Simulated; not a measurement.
LaN:
```xyz
2
Lattice="0.0000 2.6525 2.6525 2.6525 0.0000 2.6525 2.6525 2.6525 0.0000" Properties=species:S:1:pos:R:3 pbc="T T T"
La     0.0000     0.0000     0.0000
N      2.6525     2.6525     2.6525
```

Relaxed with r²SCAN. Special points in fractions of this cell's reciprocal vectors: Γ (0.000, 0.000, 0.000); X (0.500, 0.000, 0.500); U (0.625, 0.250, 0.625); K (0.375, 0.375, 0.750); L (0.500, 0.500, 0.500); W (0.500, 0.250, 0.750).

Problem. List the band energies nearest the valence-band maximum at these points for r²SCAN with spin–orbit coupling in a plane-wave PAW code.

Solution. In eV from the valence-band maximum; about four levels below and three above (degenerate sets whole), none deeper than 8.9 eV; points with the same levels are listed once.

```
k                    below                above
-  -----------------------  -------------------
Γ  -0.54 -0.54 -0.54 -0.54  2.92 2.92 2.92 2.92
X    -0.19 -0.19 0.00 0.00  0.11 0.11 4.02 4.02
U  -1.17 -1.17 -0.37 -0.37  1.83 1.83 3.85 3.85
L  -2.25 -2.25 -2.23 -2.23  3.65 3.65 3.91 3.91
W  -0.69 -0.69 -0.39 -0.39  2.82 2.82 2.83 2.83
```

Space group Fm-3m (rock salt). The start of the workflow was typed in or built on a structure type; the Crystallography Open Database files this formula in space group No. 225, but the cells were not matched. Its standing as an ambient phase is unchecked. The cell was relaxed with r²SCAN under the symmetry of its start; whether a distortion lowers the energy is not shown.

Potentials: the earlier of the program's two PAW sets.
